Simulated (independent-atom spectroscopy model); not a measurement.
# HoScS₃: electron backscattering and penetration

Material: HoScS₃, density 4.786 g/cm³ (from a DFT-relaxed cell). Monte Carlo simulation with 6000 electron tracks, free-atom Dirac elastic cross sections and the Joy-Luo stopping power; no straggling, secondaries or channelling.

Beam tilt 45° from the normal.

```
beam (keV)  backscatter coefficient  mean exit energy / beam energy  depth holding 99 % of tracks (nm)  median deposition depth (nm)  radius holding 90 % of exits (nm)
         5                     0.43                            0.73                                200                            53                                120
         7                     0.44                            0.74                                340                            92                                200
        50                     0.46                            0.77                               8300                          2300                               4800
```

Run: 1.9 s of CPU time on 1 thread of Intel(R) Xeon(R) Processor @ 2.60GHz (shared host), peak memory 0.87 GiB.
